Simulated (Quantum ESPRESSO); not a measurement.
LuVO₄, space group I4₁/amd (No. 141):

```xyz
12
Lattice="-3.4872 3.4872 3.1043 3.4872 -3.4872 3.1043 3.4872 3.4872 -3.1043" Properties=species:S:1:pos:R:3 pbc="T T T"
Lu     0.0000     3.4872     1.5521
Lu     0.0000     0.0000     0.0000
V      0.0000     0.0000     3.1043
V      3.4872     0.0000     1.5521
O      4.8000     0.0000     0.4506
O      0.0000     1.3128     2.0028
O      2.1744     0.0000     0.4506
O      3.4872     2.1744    -1.1015
O      1.3128     0.0000     4.2058
O      3.4872    -1.3128     2.6537
O      2.1744     3.4872     1.1015
O      3.4872     1.3128     2.6537
```
The cell comes from the Materials Project (a computed structure). It is LuVO4 in I4₁/amd; whether this form has been observed was not checked. Stability against distortions was not tested. Forces on the atoms reach 0.38 eV/Å at this level. The run has no spin polarisation.

```json
[
 {"site": "Lu", "Wyckoff letter": "a", "site symmetry": "-4m2"},
 {"site": "V", "Wyckoff letter": "b", "site symmetry": "-4m2"},
 {"site": "O", "Wyckoff letter": "h", "site symmetry": "m"}
]
```

Cores are frozen. Against all-electron runs on small test molecules, this scheme's |Vzz| missed by −2 to +6 % on O. Lu, V had no test against all-electron runs. Spin–orbit coupling is left out, a limit on Lu. Where η passes 0.9 the sign of Vzz means little.

**Question.** Where does symmetry force the field gradient to vanish or to be axial, and what does a PBE PAW density (pw.x of a modified build of Quantum ESPRESSO, JTH datasets) with the all-electron reconstruction of Petrilli and co-workers give?

**Answer.** 
```csv
site,by symmetry,Vzz (a.u.),η_Q
Lu,"axial, η = 0 (an axis of order 3 or more)",1.725,0.00
V,"axial, η = 0 (an axis of order 3 or more)",-0.420,0.00
O,η is free,-0.187,0.92
```
